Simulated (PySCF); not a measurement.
**HO2Si+ (SMILES O=[Si]=[OH+]): values from several kinds of calculation**

```tsv
quantity	value	level	conditions
highest occupied level	-16.49 eV	B3LYP/def2-TZVPD, PySCF	[1]
highest occupied level	-15.22 eV	PBE/def2-TZVPD, PySCF	[2]
highest occupied level	-15.50 eV	r2SCAN/def2-TZVPD, PySCF	[2]
mean static polarisability	25.2 bohr³	B3LYP/def2-TZVPD, PySCF	[1]
mean static polarisability	26.3 bohr³	PBE/def2-TZVPD, PySCF	[2]
mean static polarisability	25.7 bohr³	r2SCAN/def2-TZVPD, PySCF	[2]
orbital gap	5.66 eV	B3LYP/def2-TZVPD, PySCF	[1]
orbital gap	3.68 eV	PBE/def2-TZVPD, PySCF	[2]
orbital gap	4.27 eV	r2SCAN/def2-TZVPD, PySCF	[2]
```

[1] gas phase, geometry PBE0-D3(BJ)/def2-TZVP. [2] gas phase, geometry B3LYP-D3(BJ)/def2-TZVP.

Levels differ between rows, so values are not all on one footing.
